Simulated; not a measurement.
Relaxed TiPbO3 (tetragonal-perovskite type, space group P4mm):

```yaml
crystal:
  lattice:
    - [7.67810, 0.00000, 0.00000]
    - [3.83905, 3.83905, 0.00000]
    - [0.00000, 0.00000, 4.78148]
  atoms:
    - { symbol: Ti, position: [0.00000, 0.50000, 0.48107] }
    - { symbol: Ti, position: [0.50000, 0.50000, 0.48107] }
    - { symbol: Pb, position: [0.00000, 0.00000, 0.04008] }
    - { symbol: Pb, position: [0.50000, 0.00000, 0.04008] }
    - { symbol: O, position: [0.00000, 0.50000, 0.84497] }
    - { symbol: O, position: [0.50000, 0.50000, 0.84497] }
    - { symbol: O, position: [0.25000, 0.00000, 0.36994] }
    - { symbol: O, position: [0.75000, 0.00000, 0.36994] }
    - { symbol: O, position: [0.75000, 0.50000, 0.36994] }
    - { symbol: O, position: [0.25000, 0.50000, 0.36994] }
```

The atoms are displaced by Q × the pattern below (from a DFPT mode at M = (0.5, 0.5, 0.0), largest move 1; Q in Å), at fixed cell. (q is in reciprocal vectors of the primitive cell; the cell shown is doubled to hold the pattern.)

| atom | x | y | z |
|---|---|---|---|
| Ti1 | 0.000 | 0.000 | 0.956 |
| Ti2 | 0.000 | 0.000 | -0.956 |
| O5 | 0.000 | 0.000 | 1.000 |
| O6 | 0.000 | 0.000 | -1.000 |
| O7 | 0.000 | 0.208 | 0.000 |
| O8 | 0.000 | -0.208 | 0.000 |
| O9 | 0.208 | 0.000 | 0.000 |
| O10 | -0.208 | 0.000 | 0.000 |

Atoms not listed stay in place.

Method: PBE (plane waves to 420 eV, PAW, scalar-relativistic). k mesh 9×9×7 (Γ-centred), Fermi-Dirac smearing 0.05 eV. The energy includes the smearing's −TS. Spin-orbit coupling is left out, though Pb is heavy. TiPbO3 is run without spin polarisation. TiPbO3 was relaxed with its symmetry unable to fall. The zero of ΔE is the undisplaced structure.

```csv
Q (Å),ΔE (meV/cell)
-0.1000,withheld
-0.0833,98.5
-0.0667,63.1
-0.0500,35.5
-0.0333,15.8
-0.0167,3.9
0.0000,0.0
0.0167,3.9
0.0333,15.8
0.0500,35.5
0.0667,63.1
0.0833,98.5
0.1000,withheld
```

Task: Fit an even polynomial form (powers 2, 4) to the given rows and predict ΔE at Q = 0.1000.

Result: Least squares on the 11 given rows: ΔE = (14190)·Q² + (67.15)·Q⁴, in meV/cell with Q in Å; root-mean-square residual 0.04 meV/cell. At 0.1000 the fit gives 141.9 meV/cell; the calculation gives 141.9 meV/cell, the same to the digits shown. The quadratic term alone would give 141.9 meV/cell.

(For displaced atoms, the force is minus the slope of the energy, and its curvature is a force constant, which sets phonon frequencies.)
